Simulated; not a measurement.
VOs (P-6m2), DFT, PBE, all-electron LAPW, Dirac equation with spin-orbit coupling.

Command: `dft run input.yaml --threads 2 --pin off --max-ram 5120MiB --backend cpu --events-out ev --progress --plain --runs-dir out`

```yaml
crystal:
  lattice:
    - [2.763412006, 0.0, 0.0]
    - [-1.381706003, 2.3931849983, 0.0]
    - [0.0, 0.0, 4.258021]
  atoms:
    - { symbol: V, position: [0.6666666667, 0.3333333333, 0.0], spin: 0.4, spin_axis: [1.0, 0.0, 0.0] }
    - { symbol: Os, position: [0.0, 0.0, 0.5] }
magnetization:
  noncollinear: true
  spin_orbit: true
  spin_spiral: { q: [0.4166666667, 0.0, 0.0] }
kpoints:
  mp_grid: { grid: [12, 12, 6], shift: [0.5, 0.0, 0.0] }
scf:
  occupations: { method: fermi_dirac, width: 0.08 }
  max_iter: 75
  lower_state_search: "off"
hamiltonian:
  xc: pbe
  pseudopotentials: { kind: all_electron, lapw: { basis_error: 0.001 } }
output:
  eigenvalues: false
```

Q: How does this run end?

A: The program refused the input. The generalised Bloch theorem holds only without spin–orbit coupling.
```
Error: magnetization.spin_spiral with magnetization.spin_orbit: true — spin–orbit coupling ties the spin to the crystal's axes, so that no translation beside a turn of the spin leaves the Hamiltonian invariant and a spiral has no cell of its own; drop magnetization.spin_orbit, or run a supercell in which the spiral closes
```

A run of the calculation behind this (2 atoms in its input) lasted 0.02 s of wall time on 2 threads of Arm Neoverse V2. The host was shared, so the time is rough. The program was a development build.
